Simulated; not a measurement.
## Al3Ni2Pt: stable or not

It was relaxed at this level from a Materials Project cell.

These are results of an electronic-structure code, DFT PBE, scalar-relativistic, plane waves, PAW, not measurements. Plane waves to 420 eV, a 12×12×4 mesh through Γ for the 6-atom cell and 0.10 eV Gaussian smearing; no spin polarisation.

```
CELL_PARAMETERS angstrom
2.96548 0.00000 0.00000
0.00000 2.96548 0.00000
0.00000 0.00000 8.87448
ATOMIC_POSITIONS crystal
Al 0.50000 0.50000 0.18426
Al 0.50000 0.50000 0.50000
Al 0.50000 0.50000 0.81574
Ni 0.00000 0.00000 0.34022
Ni 0.00000 0.00000 0.65978
Pt 0.00000 0.00000 0.00000
```

Energies over the elements count from the elements' standard structures at the same level, with no fitted energy shifts.

Problem. These tests were run: energy against the elements; random kick, then relaxation without symmetry; phonons at Γ. What do they show?

Solution.

```tsv
test	result
energy against the elements	−0.74 eV/atom
random kick, then relaxation without symmetry	returns
phonons at Γ	lowest optical mode 86 cm⁻¹
```

It fails none of these tests. Competing phases weren't compared here. Phonons away from Γ weren't computed.

These runs have no spin–orbit coupling, which can matter for Pt. Trial moments died out on the coarse mesh, so the last step has no spin; another magnetic start might hold. The kick test ran on a coarse mesh. The run for the phonons used a 12×12×4 k mesh and Fermi–Dirac smearing of 0.15 eV.

Wall time of the runs, where recorded: PBE single point (6 atoms), 8.7 s; PBE cell relaxation (6 atoms), 78 s; PBE phonon run, 4.6 min. They ran on one thread of Intel Xeon Platinum 8488C (Sapphire Rapids). The times give a sense of scale, and aren't a controlled comparison. The hosts were shared, and the program was a development build.
